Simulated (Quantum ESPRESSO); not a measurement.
## Band energies of GeS monolayer

```xyz
4
Lattice="3.7368 0.0000 0.0000 0.0000 4.0204 0.0000 0.0000 0.0000 15.7000" Properties=species:S:1:pos:R:3 pbc="T T T"
S      0.0000     3.9284     1.1502
S      1.8684     1.9182    -1.1502
Ge     1.8684     1.5795     1.2055
Ge     0.0000     3.5897    -1.2055
```

norm-conserving PBEsol (Quantum ESPRESSO, 78 Ry, with spin-orbit coupling); path ΓXSYΓS; energies in eV from the valence-band maximum.

```
k (1/Å)  point  band 40  band 41  band 42  band 43  band 44  band 45  band 46  band 47
-------  -----  -------  -------  -------  -------  -------  -------  -------  -------
0.00         Γ    -0.59     1.54     1.54     2.69     2.69     3.77     3.77     4.56
0.12              -0.61     1.56     1.56     2.88     2.88     3.61     3.71     4.23
0.36              -0.81     1.77     1.77     2.47     2.55     3.16     3.25     3.57
0.60              -0.58     1.30     1.34     2.08     2.13     2.36     2.36     2.74
0.72              -0.60     1.22     1.28     1.92     1.96     2.19     2.19     2.47
0.84         X    -0.88     1.59     1.59     1.65     1.65     2.06     2.06     2.09
0.95              -0.89     1.41     1.43     1.45     1.45     2.65     2.66     2.68
1.18              -1.57     2.43     2.46     2.48     2.50     3.53     3.53     3.55
1.40              -1.96     3.35     3.37     3.39     3.40     4.56     4.59     4.61
1.51              -1.99     3.45     3.47     3.47     3.48     5.12     5.13     5.13
1.62         S    -2.00     3.48     3.48     3.50     3.50     5.34     5.34     5.35
1.73              -2.00     3.48     3.48     3.50     3.50     5.15     5.15     5.18
1.94              -1.89     3.29     3.29     3.36     3.36     4.44     4.44     4.49
2.04              -1.59     3.02     3.02     3.10     3.10     3.85     3.85     3.92
2.25              -0.59     1.91     1.91     1.96     1.96     3.15     3.15     3.19
2.46         Y    -0.48     1.86     1.86     1.86     1.86     2.52     2.52     2.52
2.66               0.00     1.42     1.42     2.33     2.33     2.46     2.46     2.85
2.76              -0.26     1.74     1.74     2.11     2.11     2.66     2.66     3.12
2.95              -0.87     1.71     1.71     2.81     2.81     3.13     3.13     3.50
3.15              -0.62     1.55     1.55     2.76     2.76     3.64     3.64     4.40
3.24         Γ    -0.59     1.54     1.54     2.69     2.69     3.77     3.77     4.56
3.42              -0.65     1.59     1.59     2.98     2.99     3.30     3.35     4.23
3.60              -0.74     1.79     1.79     2.24     2.24     3.15     3.17     4.29
3.77              -0.54     1.95     1.96     2.33     2.34     2.52     2.52     4.50
3.86              -0.59     1.86     1.86     2.61     2.62     3.16     3.16     4.40
4.04              -1.34     2.61     2.62     3.51     3.52     3.96     3.96     4.66
4.22              -1.87     3.28     3.29     3.63     3.63     4.67     4.69     5.23
4.39         S    -2.00     3.48     3.48     3.50     3.50     5.34     5.34     5.35
```

The PBEsol gap is indirect, 1.22 eV, from 25 % of the way from Y to Γ to 86 % of the way from Γ to X; the smallest direct gap is 1.42 eV. The valence-band maximum lies 4.58 eV below the vacuum level.

Geometry relaxed with PBEsol.

This is a model layer cut from the bulk structure; whether it is stable on its own was not checked.

Letters of k points follow the standard setting of the lattice, whose axes may be ordered differently from the printed cell.
